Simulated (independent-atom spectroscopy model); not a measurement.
# Li₃Pb: X-ray fluorescence

Material: Li₃Pb, density 5.065 g/cm³ (from a cell in the Crystallography Open Database). Calculated with the Sherman equation for a thick sample under monochromatic light: primary fluorescence only, ideal detector. Only a fixed set of main lines is modelled (Kα, Kβ; from Sc Lℓ, Lη, Lα, Lβ1-4,6,15, Lγ1-3; from Gd Mα and Mβ, which are rough), and Siegbahn partners within 80 eV are merged at their weighted mean. Lines under 1 keV or 0.3 % are left out.

Conditions: 17.479 keV photons, incidence 30°, take-off 60° from the surface.

```
energy (keV)  assignment  relative intensity  depth (μm)
       2.347    Pb Mα1,2                 4.8         1.7
       2.444       Pb Mβ                 3.0         1.8
       9.184       Pb Lℓ                 5.1         5.1
      10.450      Pb Lα2                11.3         5.8
      10.551      Pb Lα1               100.0         5.8
      11.349       Pb Lη                 1.8         6.2
      12.142      Pb Lβ6                 1.6         6.5
      12.307      Pb Lβ4                 5.9         6.5
      12.614      Pb Lβ1                72.1         6.7
      12.620   Pb Lβ2,15                24.5         6.7
      12.794      Pb Lβ3                 6.6         6.7
      14.765      Pb Lγ1                12.8         5.8
      15.097      Pb Lγ2                 1.4         5.9
      15.216      Pb Lγ3                 1.4         5.3
```

The depth is the 1/e sampling depth of each line in this geometry.

No peak is listed for Li: its lines are not excited, lie outside the range or fall under the cut.
